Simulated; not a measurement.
Cu₃Pt:
```
Cu3Pt
1.0
    3.72823     0.00000     0.00000
    0.00000     3.72823     0.00000
    0.00000     0.00000     3.72823
Cu Pt
3 1
Direct
  0.00000   0.50000   0.50000
  0.50000   0.00000   0.50000
  0.50000   0.50000   0.00000
  0.00000   0.00000   0.00000
```

Relaxed with PBE. Special points in fractions of this cell's reciprocal vectors: Γ (0.000, 0.000, 0.000); X (0.000, 0.500, 0.000); M (0.500, 0.500, 0.000); R (0.500, 0.500, 0.500).

Question: List the band energies nearest the Fermi level at these points for the unnamed program at the PBE with spin–orbit coupling level (PAW).

Answer: In eV from the Fermi level; about four levels below and three above (degenerate sets whole), none deeper than 8.9 eV; points with the same levels are listed once.

| k | below | above |
|---|---|---|
| Γ | -0.13 -0.13 -0.13 -0.13 | 0.20 0.20 1.42 1.42 |
| X | -1.02 -1.02 -0.12 -0.12 | 6.13 6.13 6.88 6.88 |
| M | -1.27 -1.27 -0.12 -0.12 | 0.00 0.00 0.81 0.81 |
| R | -0.14 -0.14 -0.14 -0.14 | 3.67 3.67 5.22 5.22 5.22 5.22 |

Space group Pm-3m (Cu3Au type). The workflow started from a Materials Project entry (that database holds measured and hypothetical structures alike); the Crystallography Open Database files this formula in space group No. 221, but the cells were not matched. Its standing as an ambient phase is unchecked. The PBE relaxation kept the symmetry of its start; of distortions, only those at the zone centre were tested. No spin polarisation was allowed.

Potentials: the later of the program's two PAW sets.
